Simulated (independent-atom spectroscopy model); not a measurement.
**Ion backscattering of LiLaNb₂O₇**

Material: LiLaNb₂O₇, density 4.645 g/cm³ (from a DFT-relaxed cell). Calculated for a thin film: kinematic factor at the mean atomic weight, Rutherford cross section in the laboratory frame with L'Ecuyer screening, area = atoms × cross section. Energy loss, isotope splitting and nuclear resonances are left out, resolution is ideal, and atoms about as light as the ion give no peak.

Input settings:

```yaml
task: "rbs"
elements: ["Li", "La", "Nb", "O"]
counts: [1, 1, 2, 7]
density: 4.645   # g/cm^3
ion: "He"
ion_energy: 2.3   # MeV
scattering_angle: 170   # deg
```

Conditions: 2.3 MeV ⁴He ions, scattering angle 170°.

| energy (keV) | assignment | relative intensity | kinematic factor | cross section (b/sr) |
| --- | --- | --- | --- | --- |
| 169 | Li | 0.12 | 0.0733 | 0.00403 |
| 834 | O | 11.8 | 0.3625 | 0.0560 |
| 1938 | Nb | 100.0 | 0.8427 | 1.66 |
| 2051 | La | 96.5 | 0.8919 | 3.20 |

Task: How do the shares of the listed intensity compare with the atomic fractions?

Result: Nb: 48.0 % of the intensity, 18.2 % of the atoms; La: 46.3 % of the intensity, 9.1 % of the atoms; O: 5.7 % of the intensity, 63.6 % of the atoms; Li: 0.1 % of the intensity, 9.1 % of the atoms. The Rutherford cross section grows roughly as Z².
